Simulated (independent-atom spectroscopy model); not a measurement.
Electron backscattering and penetration of Na₃HoTi₂Nb₂O₁₂

Material: Na₃HoTi₂Nb₂O₁₂, density 4.967 g/cm³ (from a DFT-relaxed cell). Monte Carlo simulation with 6000 electron tracks, free-atom Dirac elastic cross sections and the Joy-Luo stopping power; no straggling, secondaries or channelling.

Input settings:

```yaml
task: "sem"
elements: ["Na", "Ho", "Ti", "Nb", "O"]
counts: [3, 1, 2, 2, 12]
density: 4.967   # g/cm^3
beam_energy: [15, 20, 50]   # keV
tilt: 70   # deg
```

Beam tilt 70° from the normal.

```
beam (keV)  backscatter coefficient  mean exit energy / beam energy  depth holding 99 % of tracks (nm)  median deposition depth (nm)  radius holding 90 % of exits (nm)
        15                     0.56                            0.80                                960                           240                                630
        20                     0.57                            0.81                               1600                           400                                970
        50                     0.58                            0.82                               7400                          2000                               4700
```

Run: 1.5 s of CPU time on 1 thread of Intel(R) Xeon(R) Processor @ 2.60GHz (shared host), peak memory 0.87 GiB.
